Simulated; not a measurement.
Relaxed ZnSnO3 (LiNbO3 type, space group R3c):

```xyz
10
Lattice="2.6709 1.5421 4.7365 -2.6709 1.5421 4.7365 0.0000 -3.0841 4.7365" Properties=species:S:1:pos:R:3 pbc="T T T"
Zn     0.0000     0.0000     4.1740
Zn     0.0000     0.0000    11.2786
Sn     0.0000     0.0000     0.1733
Sn     0.0000     0.0000     7.2780
O      1.6205     0.0516     5.8938
O     -0.8550     1.3776     5.8938
O     -0.7656    -1.4292     5.8938
O      0.7656     1.6549     8.2620
O     -1.8160    -0.1645     8.2620
O      1.0504    -1.4904     8.2620
```

The atoms are displaced by Q × the pattern below (from a DFPT mode at Γ, largest move 1; Q in Å), at fixed cell. It is one choice among 2 degenerate patterns.

```json
[
 {"atom": "Zn1", "x": "-0.060", "y": "-0.186", "z": "0.000"},
 {"atom": "Zn2", "x": "0.060", "y": "-0.186", "z": "0.000"},
 {"atom": "Sn3", "x": "-0.030", "y": "-0.144", "z": "0.000"},
 {"atom": "Sn4", "x": "0.030", "y": "-0.144", "z": "0.000"},
 {"atom": "O5", "x": "-0.655", "y": "0.622", "z": "0.001"},
 {"atom": "O6", "x": "-0.022", "y": "0.964", "z": "-0.264"},
 {"atom": "O7", "x": "-0.042", "y": "0.245", "z": "0.263"},
 {"atom": "O8", "x": "0.042", "y": "0.245", "z": "0.263"},
 {"atom": "O9", "x": "0.022", "y": "0.964", "z": "-0.264"},
 {"atom": "O10", "x": "0.655", "y": "0.622", "z": "0.001"}
]
```

Method: PBE (plane waves to 420 eV, PAW, scalar-relativistic). k mesh 8×8×8 (Γ-centred), Fermi-Dirac smearing 0.05 eV. E stands for the smeared free energy. ZnSnO3 was placed on the LiNbO3 prototype, a polar phase known from high-pressure synthesis. ZnSnO3 was relaxed with its symmetry unable to fall. ΔE is measured from the undisplaced structure.

```json
[
 {"Q (Å)": "-0.1000", "ΔE (meV/cell)": "215.0"},
 {"Q (Å)": "-0.0833", "ΔE (meV/cell)": "146.7"},
 {"Q (Å)": "-0.0667", "ΔE (meV/cell)": "92.3"},
 {"Q (Å)": "-0.0500", "ΔE (meV/cell)": "51.1"},
 {"Q (Å)": "-0.0333", "ΔE (meV/cell)": "22.3"},
 {"Q (Å)": "-0.0167", "ΔE (meV/cell)": "5.5"},
 {"Q (Å)": "0.0000", "ΔE (meV/cell)": "0.0"},
 {"Q (Å)": "0.0167", "ΔE (meV/cell)": "5.3"},
 {"Q (Å)": "0.0333", "ΔE (meV/cell)": "21.0"},
 {"Q (Å)": "0.0500", "ΔE (meV/cell)": "46.7"},
 {"Q (Å)": "0.0667", "ΔE (meV/cell)": "81.9"},
 {"Q (Å)": "0.0833", "ΔE (meV/cell)": "withheld"},
 {"Q (Å)": "0.1000", "ΔE (meV/cell)": "179.7"}
]
```

Fit a polynomial form (powers 2, 3, 4) to the given rows and predict ΔE at Q = 0.0833.

Least squares on the 12 given rows: ΔE = (19480)·Q² + (-17660)·Q³ + (25590)·Q⁴, in meV/cell with Q in Å; root-mean-square residual 0.05 meV/cell. At 0.0833 the fit gives 126.2 meV/cell; the calculation gives 126.4 meV/cell, so the interpolation is off by -0.2 (-0.2 %). The quadratic term alone would give 135.2 meV/cell.

(For displaced atoms, the force is minus the slope of the energy, and its curvature is a force constant, which sets phonon frequencies.)
